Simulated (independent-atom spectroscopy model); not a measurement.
# Photoelectron survey of Ru

Material: Ru, density 12.41 g/cm³ (nominal value). Peak areas are calculated for a homogeneous solid (computed cross sections, dipole angular factors, TPP-2M paths, tabulated binding energies of the elements, no chemical shifts). The TPP-2M gap parameter is set to 0, which shortens the paths if the solid is an insulator. Listed are full shells bound by more than 14 eV, with kinetic energy above 150 eV and area above 1 % of the strongest (a doublet is listed only if both partners pass the cuts on binding and kinetic energy, and then whole if its stronger partner passes 1 %); Auger lines and the 2s levels of N, O and F are left out, and shallow levels are bands in real solids.

Input settings:

```yaml
task: "xps"
elements: ["Ru"]
counts: [1]
density: 12.41   # g/cm^3
photon_energy: 1486.7   # eV
source_analyser_angle: 60   # deg
valence_electrons: 8
tpp_gap_parameter: 0.0   # eV
```

Conditions: photon energy 1486.7 eV, 60° between source and analyser.

Peaks as binding energy (eV) (assignment, relative intensity): 43.2 (Ru 4p3/2, 17.1), 46.3 (Ru 4p1/2, 8.8), 75.0 (Ru 4s, 8.4), 280.0 (Ru 3d5/2, 100.0), 284.2 (Ru 3d3/2, 68.9), 461.5 (Ru 3p3/2, 85.7), 483.3 (Ru 3p1/2, 42.6), 586.1 (Ru 3s, 30.7).
